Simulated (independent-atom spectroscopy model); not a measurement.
X-ray reflectivity of La₂O₃ / SrTiO₃

Model calculation of the specular X-ray reflectivity by Parratt recursion with Névot-Croce roughness and Henke factors; no beam divergence or background; θ is the grazing angle of incidence, not 2θ. Photon energy 8047.8 eV; layers from the top.

| layer | density (g/cm³) | thickness (nm) | roughness of its top (nm) |
| --- | --- | --- | --- |
| La₂O₃ | 6.17 | 56 | 0.95 |
| SrTiO₃ | 5.12 | substrate | 0.44 |

(θ (°), log₁₀ R): (0.070, -0.03), (0.090, -0.04), (0.110, -0.05), (0.130, -0.06), (0.150, -0.07), (0.170, -0.08), (0.190, -0.09), (0.210, -0.11), (0.230, -0.13), (0.250, -0.15), (0.270, -0.18), (0.290, -0.23), (0.310, -0.32), (0.330, -0.48), (0.350, -0.71), (0.370, -0.93), (0.390, -1.11), (0.410, -1.29), (0.430, -1.41), (0.450, -1.56), (0.470, -1.69), (0.490, -1.76), (0.510, -1.92), (0.530, -2.02), (0.550, -2.06), (0.570, -2.21), (0.590, -2.33), (0.610, -2.33), (0.630, -2.45), (0.650, -2.61), (0.670, -2.61), (0.690, -2.65), (0.710, -2.83), (0.730, -2.90), (0.750, -2.87), (0.770, -3.00), (0.790, -3.17), (0.810, -3.14), (0.830, -3.16), (0.850, -3.35), (0.870, -3.45), (0.890, -3.38), (0.910, -3.46), (0.930, -3.69), (0.950, -3.69), (0.970, -3.62), (0.990, -3.77), (1.010, -4.00), (1.030, -3.91), (1.050, -3.87)

The reflectivity stays below one half from 0.31° on. Away from its ends the grid shows 5 minima deeper than 0.02 in log₁₀ R, and log₁₀ R is -3.9 at 1.05°. Above the critical angle this step would barely resolve the fastest fringes.
